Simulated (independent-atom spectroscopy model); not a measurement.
Peak areas are calculated for a homogeneous solid (computed cross sections, dipole angular factors, TPP-2M paths, tabulated binding energies of the elements, no chemical shifts). The TPP-2M gap parameter is set to 0, which shortens the paths if the solid is an insulator. Listed are full shells bound by more than 14 eV, with kinetic energy above 150 eV and area above 1 % of the strongest (a doublet is listed only if both partners pass the cuts on binding and kinetic energy, and then whole if its stronger partner passes 1 %); Auger lines and the 2s levels of N, O and F are left out, and shallow levels are bands in real solids. Conditions: photon energy 1486.7 eV, 90° between source and analyser; density 4.913 g/cm³.

Q: Every element of the compound shows at least one peak. Which elements are present, and in what ratio?

| binding energy (eV) | relative intensity |
| --- | --- |
| 14.8 | 3.1 |
| 17.0 | 1.6 |
| 30.3 | 1.7 |
| 52.7 | 11.9 |
| 89.9 | 23.7 |
| 91.3 | 5.8 |
| 92.6 | 16.5 |
| 162.5 | 7.0 |
| 163.6 | 3.6 |
| 178.6 | 19.0 |
| 192.0 | 9.2 |
| 230.9 | 10.3 |
| 253.5 | 7.9 |
| 532.0 | 8.4 |
| 685.4 | 22.4 |
| 706.8 | 47.5 |
| 719.9 | 24.2 |
| 780.5 | 100.0 |
| 795.7 | 67.8 |
| 844.6 | 19.8 |
| 1063.0 | 34.4 |
| 1137.0 | 13.8 |
| 1293.0 | 7.8 |

In this model the signal per atom, relative to the largest, is 1.00 for the peak at 780.5, 0.475 for the peak at 706.8, 0.103 for the peak at 230.9, 0.168 for the peak at 532.0, 0.224 for the peak at 685.4.

A: Ba₂Fe₂S₂OF₂. Assignments: 14.8 Ba 5p3/2, 17.0 Ba 5p1/2, 30.3 Ba 5s, 52.7 Fe 3p, 89.9 Ba 4d5/2, 91.3 Fe 3s, 92.6 Ba 4d3/2, 162.5 S 2p3/2, 163.6 S 2p1/2, 178.6 Ba 4p3/2, 192.0 Ba 4p1/2, 230.9 S 2s, 253.5 Ba 4s, 532.0 O 1s, 685.4 F 1s, 706.8 Fe 2p3/2, 719.9 Fe 2p1/2, 780.5 Ba 3d5/2, 795.7 Ba 3d3/2, 844.6 Fe 2s, 1063.0 Ba 3p3/2, 1137.0 Ba 3p1/2, 1293.0 Ba 3s. Intensity over signal per atom gives Ba 100.0/1.00 ≈ 100, Fe 47.5/0.475 ≈ 100, S 10.3/0.103 ≈ 100, O 8.4/0.168 ≈ 50, F 22.4/0.224 ≈ 100, in the ratio 2 : 2 : 2 : 1 : 2.
